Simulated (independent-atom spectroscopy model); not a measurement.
Simulated ion backscattering from a thin film (Rutherford cross sections with L'Ecuyer screening, mean atomic weights, no energy loss or resonances); ideal resolution, and atoms about as light as the ion give no peak. Conditions: 1.5 MeV ⁴He ions, scattering angle 160°.

Task: Which composition gives this spectrum?

```csv
energy (keV),relative intensity
860,2.4
922,12.7
1354,100.0
```

In this model the signal per atom, relative to the largest, is 0.0483 for the peak at 860, 0.0636 for the peak at 922, 1.00 for the peak at 1354.

A. Eu₂SiS₈
B. Eu₂Si₃S₃
C. Eu₂Si₃S₆
D. Eu₂SiS₄

Result: D. Assignments: 860 Si, 922 S, 1354 Eu. Intensity over signal per atom gives Si 2.4/0.0483 ≈ 50, S 12.7/0.0636 ≈ 200, Eu 100.0/1.00 ≈ 100, in the ratio 1 : 4 : 2.
